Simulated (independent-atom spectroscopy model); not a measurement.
X-ray reflectivity of ZrO₂ / InP

Model calculation of the specular X-ray reflectivity by Parratt recursion with Névot-Croce roughness and Henke factors; no beam divergence or background; θ is the grazing angle of incidence, not 2θ. Photon energy 17479.3 eV; layers from the top.

```tsv
layer	density (g/cm³)	thickness (nm)	roughness of its top (nm)
ZrO₂	5.45	1.85	0.33
InP	4.81	substrate	0.29
```

| θ (°) | log₁₀ R |
| --- | --- |
| 0.1 | -0.02 |
| 0.15 | -0.74 |
| 0.2 | -1.57 |
| 0.25 | -2.04 |
| 0.3 | -2.39 |
| 0.35 | -2.67 |
| 0.4 | -2.92 |
| 0.45 | -3.14 |
| 0.5 | -3.34 |
| 0.55 | -3.53 |
| 0.6 | -3.72 |
| 0.65 | -3.90 |
| 0.7 | -4.08 |
| 0.75 | -4.25 |
| 0.8 | -4.43 |
| 0.85 | -4.60 |
| 0.9 | -4.77 |
| 0.95 | -4.94 |
| 1 | -5.10 |
| 1.05 | -5.24 |
| 1.1 | -5.38 |
| 1.15 | -5.50 |
| 1.2 | -5.61 |
| 1.25 | -5.71 |
| 1.3 | -5.81 |
| 1.35 | -5.90 |
| 1.4 | -5.99 |
| 1.45 | -6.09 |
| 1.5 | -6.19 |
| 1.55 | -6.30 |
| 1.6 | -6.41 |
| 1.65 | -6.53 |
| 1.7 | -6.67 |
| 1.75 | -6.81 |
| 1.8 | -6.96 |
| 1.85 | -7.11 |
| 1.9 | -7.28 |
| 1.95 | -7.45 |
| 2 | -7.63 |
| 2.05 | -7.81 |
| 2.1 | -7.99 |
| 2.15 | -8.15 |
| 2.2 | -8.30 |
| 2.25 | -8.43 |
| 2.3 | -8.54 |
| 2.35 | -8.64 |
| 2.4 | -8.73 |
| 2.45 | -8.82 |
| 2.5 | -8.91 |

The reflectivity stays below one half from 0.15° on. Away from its ends the grid shows no minima deeper than 0.02 in log₁₀ R, and log₁₀ R is -8.9 at 2.5°.
